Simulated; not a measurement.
TiS2:
```
TiS2
1.0
    3.41483     0.00000     0.00000
   -1.70742     2.95733     0.00000
    0.00000     0.00000     5.78888
Ti S
1 2
Direct
  0.00000   0.00000   0.00000
  0.33333   0.66667   0.24214
  0.66667   0.33333   0.75786
```

Relaxed with r²SCAN+D4.

### Question
Map the valence electron density (e/Å³), cut off at 0.9 on the plane through (0.000, 0.000, 0.000) spanned by u = [0, 0, 1] and v = [1, -1, 0] in lattice vectors, from r²SCAN+D4 (plane waves, PAW).

### Answer
x is the fraction of u, y of v (the angle between them is 90°; rows are the nearest grid lines); atoms in the plane: Ti at (0.00, 0.00), S at (0.24, 0.33), S at (0.76, 0.67).
```
|@@@@@:..              ..:@@@@@|
|@@@@%:..              ..:%@@@@|
|@@@%-:...          ...::-=@@@@|
|@@+-:....         ..:--===+%@@|
|-::......        .:-=+***++==-|
|:.....          .-+%@@@@@@#=-:|
|:..            .:=#@@@@@@@%+-:|
|:.             .:+@@@*-*@@@*-:|
|:.             .:+@@@- -@@@*-:|
|:...           .:=#@@@@@@@%+-:|
|..........      .-+%@@@@@@*=:.|
|...:::--::..    .:-+#%@@%*=-:.|
|.:-=*%@@%#+-:.    ..::--:::...|
|.:=*@@@@@@%+-.      ..........|
|:-+%@@@@@@@#=:.           ...:|
|:-*@@@- -@@@+:.             .:|
|:-*@@@*-*@@@+:.             .:|
|:-+%@@@@@@@#=:.            ..:|
|:-=#@@@@@@%+-.          .....:|
|-==++***+=-:.        ......::-|
|@@%+===--:..         ....:-+@@|
|@@@@=-::...          ...:-%@@@|
|@@@@%:..              ..:%@@@@|
|@@@@@:..              ..:@@@@@|
```
Scale: ten equal steps from 0.000 (start of ' ') to 0.900 (end of '@'), in the order ' .:-=+*#%@'; x runs from 0.000 to 1.00, y from 0.000 (bottom) to 1.00 (top).

The density is the valence pseudo-density with augmentation charge, so density and ELF within about 1 Å of a nucleus are not all-electron values.

Space group P-3m1 (CdI2 type). The cell was relaxed with r²SCAN+D4 under the symmetry of its start; phonons on a q-mesh show no instability. No spin polarisation was allowed.

Potentials: the later of the program's two PAW sets.
